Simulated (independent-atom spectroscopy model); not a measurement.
## Electron backscattering and penetration of LiNbO₃

Material: LiNbO₃, density 4.65 g/cm³ (nominal value). Monte Carlo simulation with 6000 electron tracks, free-atom Dirac elastic cross sections and the Joy-Luo stopping power; no straggling, secondaries or channelling.

Beam tilt 60° from the normal.

```
beam (keV)  backscatter coefficient  mean exit energy / beam energy  depth holding 99 % of tracks (nm)  median deposition depth (nm)  radius holding 90 % of exits (nm)
        10                     0.46                            0.75                                530                           140                                350
        20                     0.48                            0.77                               1700                           450                               1100
        50                     0.49                            0.78                               8200                          2200                               5200
```

Run: 1.5 s of CPU time on 1 thread of Intel(R) Xeon(R) Processor @ 2.60GHz (shared host), peak memory 0.87 GiB.
